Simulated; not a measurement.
Here is the system:

MgSiN$_{2}$:
```cif
data_Mg4N8Si4
_chemical_formula_sum 'Mg4 Si4 N8'
_space_group_name_H-M_alt 'P 1'
_space_group_IT_number 1
_cell_length_a 5.31179
_cell_length_b 6.49958
_cell_length_c 5.03004
_cell_angle_alpha 90.000
_cell_angle_beta 90.000
_cell_angle_gamma 90.000
loop_
_space_group_symop_operation_xyz
  'x, y, z'
loop_
_atom_site_label
_atom_site_type_symbol
_atom_site_fract_x
_atom_site_fract_y
_atom_site_fract_z
_atom_site_occupancy
Mg1 Mg 0.58486 0.87721 0.98859 1
Mg2 Mg 0.41514 0.12279 0.48859 1
Mg3 Mg 0.91514 0.37721 0.48859 1
Mg4 Mg 0.08486 0.62279 0.98859 1
Si1 Si 0.06986 0.12544 0.00005 1
Si2 Si 0.93014 0.87456 0.50005 1
Si3 Si 0.43014 0.62544 0.50005 1
Si4 Si 0.56986 0.37456 0.00005 1
N1 N 0.60964 0.84440 0.41057 1
N2 N 0.39036 0.15560 0.91057 1
N3 N 0.89036 0.34440 0.91057 1
N4 N 0.10964 0.65560 0.41057 1
N5 N 0.54828 0.40462 0.34681 1
N6 N 0.45172 0.59538 0.84681 1
N7 N 0.95172 0.90462 0.84681 1
N8 N 0.04828 0.09538 0.34681 1
```

This is the PBE-relaxed structure.

Question: All from the unnamed program at the PBE level (PAW), unless another level is named. Estimate the smallest direct gap on the standard path.

Answer: 4.38 eV.

Question: Give the formation energy from the elements (no fitted shifts).

Answer: -1.14 eV/atom.

Question: Next, the band gap?

Answer: 3.97 eV (indirect).

Question: What about the conduction-band minimum?

Answer: at Γ.

Space group Pna2_1. The cell was relaxed with PBE under the symmetry of its start. The references are the lowest solids computed at this level, not always the standard phases (solids in place of the gases).

Potentials: the earlier of the program's two PAW sets.
